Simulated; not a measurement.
Input:

ZnSiP₂ (chalcopyrite)

```cif
data_P4Si2Zn2
_chemical_formula_sum 'Zn2 Si2 P4'
_space_group_name_H-M_alt 'P 1'
_space_group_IT_number 1
_cell_length_a 6.46864
_cell_length_b 6.46864
_cell_length_c 6.46864
_cell_angle_alpha 130.878
_cell_angle_beta 130.878
_cell_angle_gamma 72.007
loop_
_space_group_symop_operation_xyz
  'x, y, z'
loop_
_atom_site_label
_atom_site_type_symbol
_atom_site_fract_x
_atom_site_fract_y
_atom_site_fract_z
_atom_site_occupancy
Zn1 Zn 0.75000 0.25000 0.50000 1
Zn2 Zn 0.00000 0.00000 0.00000 1
Si1 Si 0.25000 0.75000 0.50000 1
Si2 Si 0.50000 0.50000 0.00000 1
P1 P 0.14181 0.12500 0.51681 1
P2 P 0.60819 0.62500 0.48319 1
P3 P 0.37500 0.85819 0.98319 1
P4 P 0.87500 0.39181 0.01681 1
```

E(V) scan at fixed shape, V₀ the volume above. The atoms relax within the cell's symmetry.

Method: r2SCAN (plane waves to 500 eV, PAW, scalar-relativistic). k mesh 9×9×9 (Γ-centred), Fermi-Dirac smearing 0.05 eV. E stands for the smeared free energy. Compression counts positive. With the shape held, the modulus is that of even scaling; a crystal free to change shape is softer. Relaxed ZnSiP2 has the space group of a phase filed in the COD or a table of measured cells, and wasn't matched to it further. ZnSiP2 was relaxed with its symmetry unable to fall. The zero of ΔE is the relaxed starting cell.

The scan covers V/V₀ from 0.900 to 1.100 in 13 points.

Task: What is ΔE at V/V₀ = 1.100?

Result: 46.6 meV/atom.

Task: What is ΔE at V/V₀ = 0.900?

Result: 66.7 meV/atom.

Task: What pressure does the cell carry at V/V₀ = 0.900?

Result: 12.4 GPa.

(A scan under strain: stresses follow from slopes of the energy per volume, elastic moduli from its curvatures.)
